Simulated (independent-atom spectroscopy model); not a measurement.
## X-ray reflectivity of V / GaP / Sc / SiO₂

Simulated: specular X-ray reflectivity by Parratt recursion with Névot-Croce roughness and Henke factors; no beam divergence or background; θ is the grazing angle of incidence, not 2θ. Photon energy 10000 eV; layers from the top.

```tsv
layer	density (g/cm³)	thickness (nm)	roughness of its top (nm)
V	5.6	52.7	0.24
GaP	3.91	2.39	0.37
Sc	2.99	26.1	0.51
SiO₂	2.2	substrate	0.43
```

(θ (°), log₁₀ R): (0.060, -0.01), (0.070, -0.02), (0.080, -0.02), (0.090, -0.02), (0.100, -0.02), (0.110, -0.03), (0.120, -0.03), (0.130, -0.03), (0.140, -0.04), (0.150, -0.04), (0.160, -0.04), (0.170, -0.05), (0.180, -0.05), (0.190, -0.06), (0.200, -0.06), (0.210, -0.07), (0.220, -0.08), (0.230, -0.10), (0.240, -0.12), (0.250, -0.16), (0.260, -0.24), (0.270, -0.43), (0.280, -0.57), (0.290, -0.77), (0.300, -0.98), (0.310, -0.90), (0.320, -1.05), (0.330, -1.38), (0.340, -1.30), (0.350, -1.23), (0.360, -1.37), (0.370, -1.60), (0.380, -1.71), (0.390, -1.63), (0.400, -1.55), (0.410, -1.63), (0.420, -1.93), (0.430, -2.10), (0.440, -1.87), (0.450, -1.79), (0.460, -1.91), (0.470, -2.12), (0.480, -2.23), (0.490, -2.23), (0.500, -2.16), (0.510, -2.08), (0.520, -2.13), (0.530, -2.37), (0.540, -2.61), (0.550, -2.44)

The reflectivity stays below one half from 0.27° on. Away from its ends the grid shows 6 minima deeper than 0.02 in log₁₀ R, and log₁₀ R is -2.4 at 0.55°.
